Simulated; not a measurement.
## W₂Se₃S and its competing phases

Method: DFT PBE, scalar-relativistic, plane waves, PAW. All cells share a 420 eV cutoff and Γ-centred k meshes spaced at most about 0.3 Å⁻¹ (about 0.25 or finer for metals, 2π included). No spin polarisation.

Formation energies are uncorrected and refer to the elements' standard structures at the same level.

These are static total energies at zero pressure. Weakly bound directions are ill-defined at this level, which has no dispersion term (W2Se3S I4/mmm, WS2 P6_3/mmc, WSe2 P6_3/mmc). These runs have no spin–orbit coupling, which can matter for W. The reference forms of S and Se are held partly by dispersion forces, which this level lacks.

The competitors are the elements and 8 reference phases of this chemical system (from databases or known types: W2Se3S, W3Se2S4, WS, WS2, WSe, WSe2, WSe3, WSeS), relaxed at the same level; other known phases may be missing.

The candidate was reached from: random cell.

```cif
data_structure
_symmetry_space_group_name_H-M 'I4/mmm'
_symmetry_Int_Tables_number 139
_cell_length_a 3.7400
_cell_length_b 3.7400
_cell_length_c 21.7781
_cell_angle_alpha 90.000
_cell_angle_beta 90.000
_cell_angle_gamma 90.000
_cell_volume 304.62
loop_
_atom_site_label
_atom_site_type_symbol
_atom_site_symmetry_multiplicity
_atom_site_Wyckoff_symbol
_atom_site_fract_x
_atom_site_fract_y
_atom_site_fract_z
_atom_site_occupancy
W1 W 4 d 0.00000 0.50000 0.25000 1
Se1 Se 4 e 0.00000 0.00000 0.16666 1
Se2 Se 2 b 0.50000 0.50000 0.00000 1
S1 S 2 a 0.00000 0.00000 0.00000 1
```

The lowest competing mixture at this composition:

```tsv
phase	space group	source	share of atoms	ΔE_f (eV/atom)
WS2	P6_3/mmc (No. 194)	Materials Project	0.2500	-0.833
WSe2	P6_3/mmc (No. 194)	COD	0.7500	-0.561
```

Q: What are the hull's energy here, the candidate's formation energy and its margin?

A: The hull lies at -0.629 eV/atom, the weighted sum of the last column. The candidate has 0.147 eV/atom, which is 0.78 eV/atom above it. The candidate matches no cell in the subsets of the Crystallography Open Database and the Materials Project at hand. A phase this far over the hull is unlikely to be made.
